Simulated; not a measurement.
**Which starts lead to the lowest Cd3SnS4 cell?**

These are results of DFT PBE, scalar-relativistic, plane waves, PAW, not measurements. Each cell gets a short relaxation within its symmetry: 420 eV, a coarse mesh through Γ, smearing of 0.15 eV, at most 16 steps to 0.08 eV/Å and 0.8 GPa. No spin polarisation. Energies are free energies per atom, good to about 0.1 eV/atom between metallic cells, end volumes are rough, and groups of ends are read at 0.1 Å.

The candidates are structure types from databases with the species swapped and random cells on Wyckoff sites, with guessed sizes.

```csv
#,made from,sites,V start (Å³/atom)
1,random sites (I422),"Cd 4d, 2b; Sn 2a; S 8j",27.1
2,random sites (R-3m),"Cd 9d; Sn 3a; S 3b, 9e",28.2
3,Fe4Te3S cell (P4mm),"Cd 1b, 1a, 1a; Sn 1b; S 2c, 2c",24.5
4,random sites (P6mm),"Cd 3c; Sn 1a; S 2b, 2b",29.7
5,random sites (P4/mmm),"Cd 2e, 1a; Sn 1b; S 4i",28.3
6,EuCu4P3 cell (P4/mmm),"Cd 1a, 2h; Sn 1b; S 4i",21.0
7,AlCr3B4 cell (Pmmm),"Cd 2q, 1e; Sn 1h; S 2t, 2s",21.1
8,Ca3PbSe4 cell (Pmmm),"Cd 2s, 1g; Sn 1e; S 1c, 2t, 1a",24.5
9,random sites (Pm-3m),"Cd 3c; Sn 1b; S 3d, 1a",27.6
10,random sites (Cmmm),"Cd 4f, 2c; Sn 2a; S 8m",24.0
11,Mn4Te3Se cell (P-6m2),"Cd 1f, 2h; Sn 1e; S 2g, 2g",23.3
12,random sites (R-3m),"Cd 9e; Sn 3b; S 6c, 6c",23.4
13,random sites (I4/m),"Cd 4e, 2b; Sn 2a; S 8h",23.7
14,random sites (P-43m),Cd 3c; Sn 1b; S 4e,25.9
15,NbCu3Se4 cell (P-43m),Cd 3d; Sn 1a; S 4e,26.4
16,random sites (Pm-3m),"Cd 3c; Sn 1a; S 3d, 1b",27.2
17,NbTl3Se4 cell (I-43m),Cd 6b; Sn 2a; S 8c,27.1
18,random sites (P-6m2),"Cd 2i, 1a; Sn 1b; S 2g, 1e, 1f",24.8
19,Sm3ErS4 cell (Pmmm),"Cd 2t, 1c; Sn 1a; S 1g, 2s, 1e",21.3
20,random sites (P6/mmm),"Cd 2c, 1a; Sn 1b; S 4h",25.0
21,Cu3SbSe4 cell (I-42m),"Cd 4d, 2b; Sn 2a; S 8i",24.2
22,random sites (R-3m),"Cd 9d; Sn 3b; S 9e, 3a",27.5
23,random sites (P6/mmm),"Cd 3g; Sn 1b; S 2c, 2e",28.4
24,Ba3SnS4 cell (Pm-3m),"Cd 3d; Sn 1b; S 1a, 3c",26.4
25,random sites (F-43m),"Cd 4b, 4a, 4d; Sn 4c; S 16e",26.2
26,Ce4GeS3 cell (I4/mmm),"Cd 2b, 4d; Sn 2a; S 4c, 4e",23.6
27,random sites (Immm),"Cd 4j, 2a; Sn 2b; S 8k",24.7
28,random sites (P6/mmm),"Cd 3f; Sn 1b; S 1a, 3g",24.3
29,Mg3ZnO4 cell (P4/mmm),"Cd 2h, 1b; Sn 1a; S 2g, 1c, 1d",19.7
30,random sites (Pm-3m),"Cd 3d; Sn 1a; S 3c, 1b",26.9
31,random sites (P6/mmm),Cd 3f; Sn 1a; S 4h,27.8
```

**Question.** Which candidates end lowest after the short relaxation, and how do the others rank?

**Answer.** The lowest end has space group I-42m (No. 121) and 27.9 Å³/atom; only candidate 21 reaches it. The lowest start before relaxing, candidate 26, ends close behind. 5 other ends lie within 0.1 eV/atom of it, so the top isn't resolved yet.

| # | E start (eV/atom) | E end (eV/atom) | end group | V end (Å³/atom) | finished | same end as |
| --- | --- | --- | --- | --- | --- | --- |
| 21 | 0.10 | 0.00 | I-42m | 27.9 | yes | - |
| 26 | 0.05 | 0.02 | I4/mmm | 21.7 | yes | - |
| 29 | 0.09 | 0.02 | P4/mmm | 21.8 | yes | - |
| 18 | 0.53 | 0.04 | P-6m2 | 26.0 | yes | - |
| 19 | 0.09 | 0.08 | Pmmm | 21.9 | yes | - |
| 8 | 0.13 | 0.08 | Pmmm | 22.0 | yes | 19 |
| 24 | 0.22 | 0.09 | Pm-3m | 22.0 | yes | - |
| 16 | 0.26 | 0.09 | Pm-3m | 22.1 | yes | 24 |
| 22 | 1.08 | 0.09 | Pm-3m | 21.7 | yes | 24 |
| 11 | 0.42 | 0.20 | P-6m2 | 22.2 | yes | - |
| 14 | 0.81 | 0.29 | P-43m | 30.3 | yes | - |
| 15 | 0.40 | 0.30 | P-43m | 30.4 | yes | 14 |
| 3 | 1.38 | 0.30 | P4mm | 29.8 | stopped early | - |
| 1 | 1.70 | 0.34 | I422 | 23.7 | yes | - |
| 6 | 0.71 | 0.38 | P4/mmm | 23.5 | yes | - |
| 17 | 0.54 | 0.40 | I-43m | 22.0 | yes | - |
| 12 | 6.70 | 0.43 | R-3m | 46.0 | yes | - |
| 7 | 1.01 | 0.45 | Pmmm | 23.7 | yes | - |
| 28 | 0.87 | 0.50 | P6/mmm | 21.2 | yes | - |
| 2 | 0.98 | 0.54 | R-3m | 21.2 | yes | - |
| 30 | 0.74 | 0.56 | Pm-3m | 21.7 | yes | - |
| 9 | 0.77 | 0.56 | Pm-3m | 21.8 | yes | 30 |
| 13 | 2.10 | 0.59 | I4/m | 33.8 | yes | - |
| 31 | 1.60 | 0.59 | P6/mmm | 29.8 | yes | - |
| 4 | 1.35 | 0.63 | P6mm | 30.2 | yes | - |
| 20 | 0.79 | 0.71 | P6/mmm | 23.4 | yes | - |
| 27 | 1.15 | 0.73 | Immm | 25.6 | yes | - |
| 10 | 1.29 | 0.74 | Cmmm | 28.3 | yes | - |
| 5 | 1.43 | 0.85 | P4/mmm | 28.8 | yes | - |
| 25 | 2.36 | 1.25 | F-43m | 42.1 | yes | - |
| 23 | 1.51 | 1.25 | P6/mmm | 26.5 | yes | - |

Energies count from the lowest end; groups are read at 0.1 Å. Cells stopped early, at the step cap or the time limit, are upper bounds. Ends are matched loosely, so a merged end can be a slightly distorted copy, and ends listed apart can be strained forms of one structure.

The runs shown took about 46 CPU minutes on Intel(R) Xeon(R) Processor @ 2.50GHz (Skylake/Cascade Lake), a shared host. Some types were kept out of the candidates beforehand, so the set may lack a known form.
